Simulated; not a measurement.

Input and log of a run on Nb$_{3}$Si: DFT, LDA, all-electron LAPW, scalar-relativistic.

Command: `dft run input.yaml --threads 1 --pin off --max-ram 4096MiB --backend cpu --events-out ev --progress --plain --runs-dir out` The run took 70 s on 1 thread of Arm Neoverse V1, on a shared host, peak memory 0.47 GiB.

```yaml
crystal:
  lattice:
    - [4.22, 0.0, 0.0]
    - [0.0, 4.22, 0.0]
    - [0.0, 0.0, 4.22]
  atoms:
    - { symbol: Nb, position: [0.0, 0.5, 0.5] }
    - { symbol: Nb, position: [0.5, 0.0, 0.5] }
    - { symbol: Nb, position: [0.5, 0.5, 0.0] }
    - { symbol: Si, position: [0.0, 0.0, 0.0] }
kpoints:
  mp_grid: { grid: [8, 8, 8] }
  band_path:
    path:
      - [0.0, 0.0, 0.0]
      - [0.0, 0.5, 0.0]
      - [0.5, 0.5, 0.0]
      - [0.0, 0.0, 0.0]
      - [0.5, 0.5, 0.5]
      - [0.0, 0.5, 0.0]
      - [0.5, 0.5, 0.5]
      - [0.5, 0.5, 0.0]
    npoints: 14
scf:
  occupations: { method: fermi_dirac, width: 0.05 }
hamiltonian:
  xc: lda
  pseudopotentials: { kind: all_electron, lapw: { basis_error: 0.001 } }
output:
  forces: true
  stress: true
  eigenvalues: true
  populations: true
  dos: { projected: true, de: 0.2, e_range: [-14, 8] }
```

The log:

```
Nb: projections on atomic orbitals take those of the free atom 1s2 2s2 2p6 3s2 3p6 3d10 4s2 4p6 4d4 5s1, of charge +0.00 (hamiltonian.pseudopotentials.projection_atoms)
Si: projections on atomic orbitals take those of the free atom 1s2 2s2 2p6 3s2 3p2, of charge +0.00 (hamiltonian.pseudopotentials.projection_atoms)
LAPW: plane waves up to 7.263 Å⁻¹, error target 1.0e-3 eV per atom; small_component_spin mean_spin; Si in spheres of 1.492 Å, 12 of its electrons in bands, Dirac shells []; Nb in spheres of 1.492 Å, 23 of its electrons in bands, Dirac shells []
Engine: dft
Pseudopotentials: kind: all_electron
Pseudopotential: Nb, LAPW, valence charge 23, Koelling and Harmon's equation, gaussian nucleus
Pseudopotential: Si, LAPW, valence charge 12, Koelling and Harmon's equation, gaussian nucleus
Functional definition: SPW92
  exchange = slater_x
  correlation = pw_c
Crystal: 4 atoms, lattice volume = 75.151 Å³
Basis set: ecut = 200.95504383459118 eV, 461 PW (Γ), exchange–correlation at level 2
Bands: 49, of which v1, the nominal top of the filled ones, is band 41 counted from 1 (40 counted from 0)
Symmetry: 48 space group operations
Space group: Pm-3m (ITA 221), of the structure as read, at distance tolerance 4.2e-5 Å
k-points: 35 of 512
Non-local potential: Nb, projectors of the file, none
Non-local potential: Si, projectors of the file, none
Initial density: superposition of atomic densities (chi_scale 0.1, normalization cell, long waves kept (reshape's long-wave potential 0.00 eV rms))
Initial wavefunctions: plane waves of lowest kinetic energy (no species holds an atomic orbital)
Functional: x = slater, c = lda
iter 1 solved again at ethr=1.91e-3 eV; its pass at ethr=1.00e-1 eV (dr2=1.55e0 eV) is discarded
SCF iter   1: F=—  HF=-319375.873664 eV  |F-HF|=—  |Δ(HF+E_count)|=         —  Δρ=4.20e-2  dr2=1.55e0  ethr=1.91e-3  ⟨swp⟩=2.0  Hψ=11101  notcnv=0
preconditioner: auto → Kerker (q_TF=auto, 2.763 Å⁻¹)  [metal: Δε(μ)=0.002 eV  Ē_g=5.376 eV  σ=0.050 eV  W_gap=0.01  n_scr=26 (ndim 8)  ℏωp=18.7 eV  f_vac=0.000  D(μ)=5.56/eV (n_scr^D=80)]
SCF iter   2: F=—  HF=-319373.949209 eV  |F-HF|=—  |Δ(HF+E_count)|=    1.92e0  Δρ=1.61e-2  dr2=2.21e-1  ethr=1.91e-3  ⟨swp⟩=2.6  Hψ=5557  notcnv=0
SCF iter   3: F=—  HF=-319373.870845 eV  |F-HF|=—  |Δ(HF+E_count)|=         —  Δρ=1.10e-2  dr2=1.10e-1  ethr=2.73e-4  ⟨swp⟩=2.0  Hψ=5342  notcnv=0
the basis was enlarged: its passes take 964.7 KiB over the memory plan, 1 of 1 planned eigensolver slots
SCF iter   4: F=—  HF=-319373.848723 eV  |F-HF|=—  |Δ(HF+E_count)|=   2.21e-2  Δρ=4.18e-3  dr2=2.01e-2  ethr=1.36e-4  ⟨swp⟩=2.0  Hψ=5007  notcnv=0
SCF iter   5: F=—  HF=-319373.848419 eV  |F-HF|=—  |Δ(HF+E_count)|=   3.04e-4  Δρ=1.16e-3  dr2=2.10e-3  ethr=2.48e-5  ⟨swp⟩=2.1  Hψ=5269  notcnv=0
SCF iter   6: F=—  HF=-319373.848158 eV  |F-HF|=—  |Δ(HF+E_count)|=   2.62e-4  Δρ=4.01e-4  dr2=2.84e-4  ethr=2.59e-6  ⟨swp⟩=2.0  Hψ=5254  notcnv=0
SCF iter   7: F=—  HF=-319373.848119 eV  |F-HF|=—  |Δ(HF+E_count)|=   3.87e-5  Δρ=1.16e-4  dr2=3.58e-5  ethr=3.51e-7  ⟨swp⟩=2.0  Hψ=5254  notcnv=0
iter 8 solved again at ethr=1.76e-9 eV; its pass at ethr=4.42e-8 eV (dr2=1.43e-6 eV) is discarded
SCF iter   8: F=—  HF=-319373.848102 eV  |F-HF|=—  |Δ(HF+E_count)|=   1.64e-5  Δρ=4.06e-5  dr2=1.42e-6  ethr=1.76e-9  ⟨swp⟩=2.0  Hψ=8761  notcnv=0
SCF iter   9: F=—  HF=-319373.848102 eV  |F-HF|=—  |Δ(HF+E_count)|=   5.42e-7  Δρ=2.04e-5  dr2=2.87e-7  ethr=1.76e-9  ⟨swp⟩=2.8  Hψ=5283  notcnv=0
SCF iter  10: F=—  HF=-319373.848102 eV  |F-HF|=—  |Δ(HF+E_count)|=   7.64e-8  Δρ=6.19e-6  dr2=6.78e-8  ethr=3.55e-10  ⟨swp⟩=2.9  Hψ=5300  notcnv=0
SCF iter  11: F=-319373.848102 eV  HF=-319373.848102 eV  |F-HF|=3.73e-9  |Δ(HF+E_count)|=   4.48e-8  Δρ=2.72e-6  dr2=7.39e-9  ethr=8.36e-11  ⟨swp⟩=2.0  Hψ=5254  notcnv=0
SCF 1 converged in 11 iterations: F = -319373.848102 eV  dr2 = 7.39e-9
NSCF: frozen V_eff on 99 k-points
SCF converged after 11 iterations
Free energy (F): -319373.848102 eV
Harris-Foulkes:  -319373.848102 eV  (|F-HF|=3.73e-9)
Internal energy: -319373.804639 eV  (E = F + TS)
E sigma→0 (E₀):  -319373.826371 eV
Entropy (-TS):   -0.043462 eV (-10.866 meV/atom)
Fermi energy:    16.309668 eV
--- Per-component energies (eV) ---
  E_band       = -6193.259121
  E_kinetic    = 330033.908338
  E_xc         = -9922.026784
  E_electrostatic = -639485.686194  (all electrons and nuclei)
  E_smearing   = -0.043462  (= −TS)
  E_closure    = 0.000000  (closes the sum)
  E_atoms      = -319333.959338  (free atoms, spherical and without spin; not in F)
  Σ components = -319373.848102   (vs F -319373.848102, Δ=0.00e0)
  Basis errors (estimates in eV, not in F): energy 1.7e-4 per atom: plane waves 1.3e-4 (6.6e-5 summed), levels above the bands 5.4e-37, relativity 2.1e-9, radial functions 3.6e-5, core shells 1.1e-6; eigenvalues (radial functions only) 1.4e-6; not estimated: angular momenta, meshes, grids; target (lapw.basis_error) 1.0e-3; muffin-tin radii Si 1.492 Å, Nb 1.492 Å
--- Forces (eV/Å), atoms counted from 1 ---
  atom   1  Nb     0.00000000     0.00000000    -0.00000000
  atom   2  Nb    -0.00000000    -0.00000000     0.00000000
  atom   3  Nb     0.00000000     0.00000000    -0.00000000
  atom   4  Si    -0.00000000     0.00000000    -0.00000000
  max |Σ_I F_I| component: 1.43e-30 eV/Å
--- Stress (GPa, compression-positive) ---
      -22.879330       0.000000       0.000000
        0.000000     -22.879330       0.000000
        0.000000       0.000000     -22.879330
  P = ⅓ Tr σ = -22.8793 GPa (-228.793 kbar)
--- Band table (eV; the first three rows and the last of 35) ---
  k-point 0: bands = ["-176.4526", "-176.4526", "-176.4526", "-176.4511", "-176.4511", "-176.4511", "-176.4252", "-176.4252", "-176.4252", "-176.4158", "-176.4158", "-176.4158", "-176.4158", "-176.4158", "-176.4158", "-116.7125", "-73.5645", "-73.5645", "-73.5645", "-38.3081", "-38.1155", "-38.1155", "-14.7128", "-14.7128", "-14.7128", "-14.2601", "-14.2601", "-14.2601", "-13.9096", "-13.9096", "-13.9096", "7.2830", "11.9875", "13.5744", "13.5744", "13.9056", "13.9056", "13.9056", "16.0143", "16.0143", "16.0143", "17.7153", "17.7153", "17.7153", "19.6509", "19.7054", "19.7054", "20.8785", "21.5673"]
  k-point 1: bands = ["-176.4526", "-176.4526", "-176.4526", "-176.4511", "-176.4511", "-176.4511", "-176.4252", "-176.4252", "-176.4252", "-176.4158", "-176.4158", "-176.4158", "-176.4158", "-176.4158", "-176.4158", "-116.7125", "-73.5645", "-73.5645", "-73.5645", "-38.3016", "-38.1220", "-38.1154", "-14.6959", "-14.6959", "-14.6877", "-14.2660", "-14.2660", "-14.2628", "-13.9429", "-13.9222", "-13.9222", "7.4169", "12.1210", "13.3450", "13.7478", "13.9051", "13.9051", "13.9747", "15.8817", "15.8817", "15.8898", "17.5599", "18.0951", "18.0951", "19.4548", "19.7141", "20.0716", "20.6112", "20.9977"]
  k-point 2: bands = ["-176.4526", "-176.4526", "-176.4526", "-176.4511", "-176.4511", "-176.4511", "-176.4252", "-176.4252", "-176.4252", "-176.4158", "-176.4158", "-176.4158", "-176.4158", "-176.4158", "-176.4158", "-116.7125", "-73.5645", "-73.5645", "-73.5645", "-38.2836", "-38.1401", "-38.1152", "-14.6499", "-14.6499", "-14.6155", "-14.2852", "-14.2852", "-14.2693", "-14.0345", "-13.9529", "-13.9529", "7.7889", "12.2775", "12.8896", "13.8624", "13.8624", "14.1640", "14.2349", "15.8387", "15.8387", "15.9489", "17.1729", "18.6435", "18.6435", "18.7827", "19.6037", "20.0105", "20.2740", "20.3033"]
  k-point 34: bands = ["-176.4526", "-176.4526", "-176.4526", "-176.4511", "-176.4511", "-176.4511", "-176.4252", "-176.4252", "-176.4252", "-176.4158", "-176.4158", "-176.4158", "-176.4158", "-176.4158", "-176.4158", "-116.7124", "-73.5645", "-73.5645", "-73.5645", "-38.1784", "-38.1784", "-38.1784", "-14.9202", "-14.6926", "-14.6926", "-14.6926", "-13.9943", "-13.9943", "-13.9943", "-13.8887", "-13.8887", "8.4673", "13.3752", "13.3752", "13.3752", "14.4520", "14.4520", "14.4520", "16.2691", "16.2691", "16.2691", "17.5527", "17.5527", "17.5527", "17.9869", "18.4620", "18.4620", "18.9652", "20.9668"]
--- Löwdin populations: 4 sites ---
  site symbol       q [e]
     0     Nb     40.8456
     1     Nb     40.8456
     2     Nb     40.8456
     3     Si     14.2910
  spilling = 0.001256 (of n_electrons = 137.000000)
```

Spin polarisation is left out, and whether a magnetic state lies lower isn't shown here.
